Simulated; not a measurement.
NF3 on a (111) slab of Ge (Fd-3m (No. 227)), 4 planes, outer planes Ge (top) and Ge (bottom), its top face closed with H, its bottom face closed with H, 1 a cell of 56.3 Å², relaxed and still whole (its atoms last):

```yaml
crystal:
  lattice:
    - [8.06015, 0.00000, 0.00000]
    - [-4.03007, 6.98029, 0.00000]
    - [0.00000, 0.00000, 25.68168]
  atoms:
    - { symbol: Ge, position: [0.66667, 0.33333, 0.37108] }
    - { symbol: Ge, position: [0.66667, 0.83333, 0.37108] }
    - { symbol: Ge, position: [0.16667, 0.33333, 0.37108] }
    - { symbol: Ge, position: [0.16667, 0.83333, 0.37108] }
    - { symbol: Ge, position: [0.50000, 0.50000, 0.40311] }
    - { symbol: Ge, position: [0.50000, 0.00000, 0.40311] }
    - { symbol: Ge, position: [0.00000, 0.50000, 0.40311] }
    - { symbol: Ge, position: [0.00000, 0.00000, 0.40311] }
    - { symbol: Ge, position: [0.00011, 0.50027, 0.49850] }
    - { symbol: Ge, position: [0.99951, 0.00040, 0.49824] }
    - { symbol: Ge, position: [0.49994, 0.49986, 0.49861] }
    - { symbol: Ge, position: [0.49969, 0.99975, 0.49848] }
    - { symbol: Ge, position: [0.83380, 0.66750, 0.52893] }
    - { symbol: Ge, position: [0.83300, 0.16693, 0.52916] }
    - { symbol: Ge, position: [0.33332, 0.66656, 0.52926] }
    - { symbol: Ge, position: [0.33241, 0.16597, 0.52892] }
    - { symbol: H, position: [0.66669, 0.33325, 0.31056] }
    - { symbol: H, position: [0.66606, 0.83278, 0.31056] }
    - { symbol: H, position: [0.16706, 0.33386, 0.31056] }
    - { symbol: H, position: [0.16659, 0.83337, 0.31056] }
    - { symbol: H, position: [0.83670, 0.67117, 0.58941] }
    - { symbol: H, position: [0.83342, 0.16644, 0.58973] }
    - { symbol: H, position: [0.33322, 0.66678, 0.58982] }
    - { symbol: H, position: [0.32887, 0.16300, 0.58940] }
    - { symbol: F, position: [0.53248, 0.20341, 0.69506] }
    - { symbol: N, position: [0.63613, 0.36750, 0.66451] }
    - { symbol: F, position: [0.52913, 0.45988, 0.67065] }
    - { symbol: F, position: [0.79509, 0.47886, 0.69601] }
```

Theory: DFT PBE+D3(BJ), scalar-relativistic, plane waves, PAW. Settings: cutoff 420 eV, Γ-centred mesh 3×3×1 on the computed 28-atom cell, Gaussian smearing of 0.10 eV; no spin polarisation. A dipole correction removes the field between periodic images along c.

It binds with 0.10 eV a molecule against the clean slab and the free molecule (no zero-point or thermal terms); its shortest contact is N–H 2.89 Å. Take first-order desorption with no barrier to adsorption, no reaction on the face and an assumed prefactor of 10^13 s⁻¹.

**Question.** How long does a molecule stay at 400 K?

**Answer.** τ = ν⁻¹·exp(E/k_BT) with k_BT = 0.0345 eV: E/k_BT = 2.9, so τ ≈ 2×10^-12 s. At about one hit a site a second (10⁻⁶ mbar) the coverage is near τ × 1 s⁻¹, so a layer needs more than atmospheric pressure.

**Question.** Where does its peak lie in a desorption experiment heated at 2 K/s?

**Answer.** The peak obeys E/(k_B·T_p²) = (ν/β)·exp(−E/k_BT_p). Solving gives T_p ≈ 39 K (E/k_BT_p = 29.5). An error of 0.1 eV in E moves it by about 39 K, and larger molecules have larger prefactors, which lowers it.

**Question.** Is this physisorption or chemisorption?

**Answer.** The tightest contact, N–Ge 4.08 Å, is 2.14 times the sum of covalent radii, and deformation and lateral interaction add up to 0.00 eV; under 0.01 e cross the plane between them. This is physisorption.

Wall times, where recorded: PBE+D3(BJ) cell relaxation (2 atoms), 4.9 s; PBE+D3(BJ) single point (3 runs, 4 to 28 atoms), 4.5 to 53 s each; PBE+D3(BJ) relaxation (4 runs, 4 to 28 atoms), 12 s to 26 min each. They ran on 4 threads of Arm Neoverse V1 or Intel Xeon 6975P-C (Granite Rapids). Launch command of the longest: `dft run input.yaml --threads 4 --pin off --max-ram 10240MiB --backend cpu --events-out ev --progress --plain --runs-dir out`. Each time covers all that its run computed. The hosts were shared, and the program was a development build.
